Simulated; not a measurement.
A run. Input:

Input:
```yaml
crystal:
  lattice:
    - [-1.4630733849, 1.4630733849, 1.4630733849]
    - [1.4630733849, -1.4630733849, 1.4630733849]
    - [1.4630733849, 1.4630733849, -1.4630733849]
  atoms:
    - { symbol: V, position: [0.0, 0.0, 0.0] }
kpoints:
  mp_grid: { grid: [19, 19, 19] }
basis: { xc_grid: 2 }
hamiltonian:
  xc: lda
  pseudopotentials: { kind: paw }
scf:
  occupations: { method: gaussian, width: 0.1 }
relax:
  f_tol: 0.01
  max_steps: 60
  cell: { stress_tol: 0.015 }
output: { eigenvalues: true }
```

Output (shortened):

```
Pseudopotential: V, paw, valence charge 13
Functional definition: SPW92
Crystal: 1 atoms, lattice volume = 12.527 Å³
Basis set: ecut = 420 eV, 225 PW (Γ), exchange–correlation on 36×36×36 points (8 copies of the dense FFT grid, shifted against one another)
Bands: 11, of which v1, the nominal top of the filled ones, is band 7 counted from 1 (6 counted from 0)
Symmetry: 48 space group operations
Space group: Im-3m (ITA 229), of the structure as read, at distance tolerance 2.3e-5 Å
k-points: 220 of 6859
SCF iter   1: F=—  HF=-2860.463139 eV  |F-HF|=—  |Δ(HF+E_count)|=         —  Δρ=8.82e-3  dr2=2.22e-3  ethr=1.77e-3  ⟨swp⟩=4.1  Hψ=12234  notcnv=0
preconditioner: auto → none
SCF iter   2: F=—  HF=-2860.462740 eV  |F-HF|=—  |Δ(HF+E_count)|=   3.98e-4  Δρ=4.09e-3  dr2=5.16e-4  ethr=1.71e-5  ⟨swp⟩=1.0  Hψ=4180  notcnv=0
SCF iter   3: F=—  HF=-2860.462752 eV  |F-HF|=—  |Δ(HF+E_count)|=   1.17e-5  Δρ=1.66e-3  dr2=2.45e-4  ethr=3.97e-6  ⟨swp⟩=2.3  Hψ=3114  notcnv=0
SCF iter   4: F=—  HF=-2860.462670 eV  |F-HF|=—  |Δ(HF+E_count)|=   8.18e-5  Δρ=7.84e-5  dr2=1.98e-7  ethr=1.88e-6  ⟨swp⟩=2.9  Hψ=3850  notcnv=0
SCF iter   5: F=—  HF=-2860.462671 eV  |F-HF|=—  |Δ(HF+E_count)|=   3.92e-7  Δρ=1.49e-5  dr2=4.52e-9  ethr=1.52e-9  ⟨swp⟩=1.6  Hψ=2543  notcnv=0
SCF iter   6: F=-2860.462671 eV  HF=-2860.462671 eV  |F-HF|=3.37e-11  |Δ(HF+E_count)|=  4.63e-10  Δρ=9.43e-7  dr2=5.47e-11  ethr=3.47e-11  ⟨swp⟩=2.5  Hψ=7258  notcnv=0
SCF 1 converged in 6 iterations: F = -2860.462671 eV  dr2 = 5.47e-11
relax step   1: F+E_penalty+E_count = -2860.46267059 eV  Δ(F+E_penalty+E_count) = +0.000e0 eV  max|allowed force component| = 0.000e0 eV/Å  Δτ_max = 0.0000 Å  P = -0.129 GPa  Ω = 12.527 Å³  (6 SCF iters, dr2 threshold 1.00e-7 eV, accepted)
Crystal: 1 atoms, lattice volume = 12.520 Å³
iter 1 solved again at ethr=7.74e-10 eV; its pass at ethr=3.10e-3 eV (dr2=1.01e-7 eV) is discarded
SCF iter   1: F=—  HF=-2860.462677 eV  |F-HF|=—  |Δ(HF+E_count)|=         —  Δρ=3.32e-5  dr2=1.22e-7  ethr=7.74e-10  ⟨swp⟩=2.2  Hψ=15434  notcnv=0
preconditioner: auto → none
SCF iter   2: F=-2860.462677 eV  HF=-2860.462677 eV  |F-HF|=4.34e-9  |Δ(HF+E_count)|=   4.17e-9  Δρ=2.14e-5  dr2=2.68e-8  ethr=3.21e-10  ⟨swp⟩=2.0  Hψ=8563  notcnv=0
SCF 2 converged in 2 iterations: F = -2860.462677 eV  dr2 = 2.68e-8
relax step   2: F+E_penalty+E_count = -2860.46267710 eV  Δ(F+E_penalty+E_count) = -6.510e-6 eV  max|allowed force component| = 0.000e0 eV/Å  Δτ_max = 0.0000 Å  P = -0.009 GPa  Ω = 12.520 Å³  energy of the carried Pulay correction = +3.449e-6 eV  (2 SCF iters, …
Crystal: 1 atoms, lattice volume = 12.520 Å³
iter 1 solved again at ethr=2.91e-10 eV; its pass at ethr=3.10e-3 eV (dr2=3.78e-8 eV) is discarded
SCF iter   1: F=—  HF=-2860.462672 eV  |F-HF|=—  |Δ(HF+E_count)|=         —  Δρ=2.15e-5  dr2=2.73e-8  ethr=2.91e-10  ⟨swp⟩=3.0  Hψ=19539  notcnv=0
preconditioner: auto → none
SCF iter   2: F=—  HF=-2860.462672 eV  |F-HF|=—  |Δ(HF+E_count)|=   7.27e-9  Δρ=5.05e-6  dr2=2.11e-9  ethr=2.10e-10  ⟨swp⟩=2.1  Hψ=3502  notcnv=0
SCF iter   3: F=—  HF=-2860.462672 eV  |F-HF|=—  |Δ(HF+E_count)|=   3.12e-9  Δρ=4.93e-6  dr2=1.49e-9  ethr=1.63e-11  ⟨swp⟩=2.0  Hψ=3843  notcnv=0
SCF iter   4: F=—  HF=-2860.462672 eV  |F-HF|=—  |Δ(HF+E_count)|=   1.33e-9  Δρ=4.05e-7  dr2=1.37e-11  ethr=1.15e-11  ⟨swp⟩=3.0  Hψ=3887  notcnv=0
SCF iter   5: F=-2860.462672 eV  HF=-2860.462672 eV  |F-HF|=4.55e-13  |Δ(HF+E_count)|=  1.41e-11  Δρ=2.08e-8  dr2=3.03e-14  ethr=1.00e-12  ⟨swp⟩=2.3  Hψ=8317  notcnv=0
SCF 3 converged in 5 iterations: F = -2860.462672 eV  dr2 = 3.03e-14
relax step   3: F+E_penalty+E_count = -2860.46267166 eV  Δ(F+E_penalty+E_count) = +5.442e-6 eV  max|allowed force component| = 0.000e0 eV/Å  Δτ_max = 0.0000 Å  P = -0.011 GPa  Ω = 12.520 Å³  stress off target by 1.07e-2 GPa  SCF on the basis re-selected at …
basis re-selected at this cell: Δ(F+E_penalty+E_count) = +5.442e-6 eV, ΔP = -0.001 GPa vs the last step
SCF converged after 5 iterations
Stability not checked: this state was not tested for a lower state beside it, because too few of the mixer's solves of this state at the end of the SCF gave a …
Free energy (F): -2860.462672 eV
Harris-Foulkes:  -2860.462672 eV  (|F-HF|=4.55e-13)
Internal energy: -2860.454862 eV  (E = F + TS)
E sigma→0 (E₀):  -2860.458767 eV
Entropy (-TS):   -0.007810 eV (-7.810 meV/atom)
Fermi energy:    17.642980 eV
--- Per-component energies (eV) ---
  E_band       = -126.496714
  E_kinetic    = 338.420776
  E_local      = -846.970035  (includes V_loc(G=0)·N_el)
  E_nonlocal   = -40.336009
  E_hartree    = 393.843141
  E_xc         = -130.096208
  E_vxc        = -165.882987  (∫ρ·V_xc dr)
  E_paw        = -1062.087504  (= ΣΔE_a)
  E_vpaw       = -199.414996  (= ΣTr[D̂ρ^β])
  E_aug_tail   = 0.000251  (compensation charges beyond the density's cutoff)
  E_ewald      = -1513.575422
  E_core_change = 0.346150  (= ΣΔE_core)
  E_smearing   = -0.007810  (= −TS)
  E_closure    =  0.000000  (closes the sum)
  Σ components = -2860.462672   (vs F -2860.462672, Δ=0.00e0)
  [band-id]    e_kinetic+e_local+e_nonlocal+2·e_hartree+e_vxc+e_vpaw+e_augmentation_tail = -126.496718   (vs E_band -126.496714, Δ=-4.54e-6)
--- Forces (eV/Å), atoms counted from 1 ---
  atom   1  V      0.00000000     0.00000000     0.00000000
  max |Σ_I F_I| component: 0.0 eV/Å
--- Stress (GPa, compression-positive) ---
       -0.010716       0.000000       0.000000
        0.000000      -0.010716       0.000000
        0.000000       0.000000      -0.010716
  P = ⅓ Tr σ = -0.0107 GPa (-0.107 kbar)
--- Band table (eV; the first three rows and the last of 220) ---
  k-point 0: bands = ["-45.3670", "-18.8378", "-18.8378", "-18.8378", "10.9782", "18.0440", "18.0440", "18.0440", "20.2351", "20.2351", "38.8414"]
  k-point 1: bands = ["-45.3597", "-18.8710", "-18.8478", "-18.8381", "11.0984", "17.9905", "18.0337", "18.1333", "20.1714", "20.2385", "38.6666"]
  k-point 2: bands = ["-45.3386", "-18.9662", "-18.8764", "-18.8389", "11.4491", "17.8386", "17.9875", "18.3964", "20.0210", "20.2507", "38.1294"]
  k-point 219: bands = ["-44.9094", "-19.6221", "-19.6156", "-19.6156", "14.3096", "14.3159", "21.6462", "21.6462", "21.7171", "28.3244", "28.7354"]
--- Relaxed structure (2 steps of the walk, 2 accepted, 1 SCFs on fresh bases) ---
  F+E_penalty+E_count = -2860.46267166 eV   max|allowed force component| = 0.000e0 eV/Å   (the final SCF, on the basis selected at the relaxed cell)
  cell:  # Å, volume = 12.5203 Å³
    - [-1.4627980129220246, 1.4627980129220246, 1.4627980129220246]
    - [1.4627980129220246, -1.4627980129220246, 1.4627980129220246]
    - [1.4627980129220246, 1.4627980129220246, -1.4627980129220246]
  atoms:
    - { symbol: V, position: [0.0, 0.0, 0.0] }
```

Cost: roughly 7 core-seconds on shared cores.

The LDA relaxation kept the symmetry of its start. No spin polarisation was allowed.

Potentials: the later of the program's two PAW sets.

The program is a plane-wave DFT code.
